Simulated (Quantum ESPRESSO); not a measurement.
```xyz
3
Lattice="0.0000 3.8043 3.8043 3.8043 0.0000 3.8043 3.8043 3.8043 0.0000" Properties=species:S:1:pos:R:3 pbc="T T T"
K      1.9021     1.9021     1.9021
K      5.7064     5.7064     5.7064
Se     0.0000     0.0000     0.0000
```

Cell and atoms were relaxed with PBEsol from Materials Project entry mp-8426, within its symmetry.

Q: What does PBE (Quantum ESPRESSO, PseudoDojo norm-conserving, 86 Ry, no spin-orbit coupling) give for the electronic structure near the Fermi level?

A: The PBE gap is indirect, 2.21 eV, from X to Γ; the smallest direct gap is 2.37 eV. Another valence extremum on the path lies within 0.02 eV, too close to call. Spin-orbit splittings are left out.
